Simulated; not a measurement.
# How far is this ZrS2 from the hull?

All numbers below come from DFT PBE, scalar-relativistic, plane waves, PAW. All cells share a 420 eV cutoff and Γ-centred k meshes spaced at most about 0.3 Å⁻¹ (about 0.25 or finer for metals, 2π included). No spin polarisation.

The zero of energy is the elements' standard structures at the same level; no fitted shifts are applied.

All energies are static (0 K, no zero-point motion). No dispersion correction is applied, so the spacing and binding between layers, chains or molecules are poorly described (P-3m1), and this can change margins and order among such cells. The reference form of S is held partly by dispersion forces, which this level lacks.

The competitors are the elements and 7 reference phases of this chemical system (from databases or known types: Zr2S, Zr3S2, Zr3S4, Zr9S2, ZrS, ZrS2, ZrS3), relaxed at the same level; other known phases may be missing.

The candidate was reached from: random cell.

```
Zr S
1.0
     3.61727    0.00000    0.00000
     0.00000    3.61727    0.00000
     0.00000    0.00000    4.92027
Zr S
1 2
Direct
  0.00000 0.00000 0.00000
  0.50000 0.50000 0.50000
  0.00000 0.00000 0.50000
```

Question: Is it stable, and against what?

Answer: Not the lowest form: another structure of the same formula lies lower. Its formation energy is 0.323 eV/atom. The lowest competing phase at this composition is this:

```tsv
phase	space group	source	share of atoms	ΔE_f (eV/atom)
ZrS2	P-3m1 (No. 164)	COD	1.0000	-1.566
```

The candidate lies 1.89 eV/atom above this phase. The candidate matches no cell in the subsets of the Crystallography Open Database and the Materials Project at hand. A phase this far over the hull is unlikely to be made.
